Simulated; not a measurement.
## Si₄Mo₃ and its competing phases

Theory: DFT PBE, scalar-relativistic, plane waves, PAW. All cells share a 420 eV cutoff and Γ-centred k meshes spaced about 0.3 Å⁻¹ or finer (0.25 for metals, 2π included). No spin polarisation.

Energies over the elements count from the elements' standard structures at the same level, with no fitted energy shifts.

These are static total energies at zero pressure. The k mesh leaves some 4 meV/atom of noise in the energy of each metallic cell.

The competitors are the elements and 5 reference phases of this chemical system (from databases or known types: Si2Mo, Si2Mo3, Si3Mo5, SiMo, SiMo3), relaxed at the same level; other known phases may be missing.

The candidate was reached from: a cell proposed by chemical analogy.

```cif
data_structure
_symmetry_space_group_name_H-M 'I4/mmm'
_symmetry_Int_Tables_number 139
_cell_length_a 3.1977
_cell_length_b 3.1977
_cell_length_c 19.0315
_cell_angle_alpha 90.000
_cell_angle_beta 90.000
_cell_angle_gamma 90.000
_cell_volume 194.61
loop_
_atom_site_label
_atom_site_type_symbol
_atom_site_symmetry_multiplicity
_atom_site_Wyckoff_symbol
_atom_site_fract_x
_atom_site_fract_y
_atom_site_fract_z
_atom_site_occupancy
Si1 Si 4 e 0.00000 0.00000 0.43105 1
Si2 Si 4 e 0.50000 0.50000 0.35866 1
Mo1 Mo 2 a 0.00000 0.00000 0.00000 1
Mo2 Mo 4 e 0.00000 0.00000 0.29424 1
```

The lowest competing mixture at this composition:

| phase | space group | source | share of atoms | ΔE_f (eV/atom) |
| --- | --- | --- | --- | --- |
| Si2Mo | I4/mmm (No. 139) | COD | 0.6735 | -0.494 |
| Si3Mo5 | I4/mcm (No. 140) | COD | 0.3265 | -0.398 |

Q: What are the hull's energy here, the candidate's formation energy and its margin?

A: The hull lies at -0.463 eV/atom, the weighted sum of the last column. The candidate has -0.437 eV/atom, which is 26 meV/atom above it. That margin is within the range where metastable phases are often made. Phonons aren't part of this comparison.
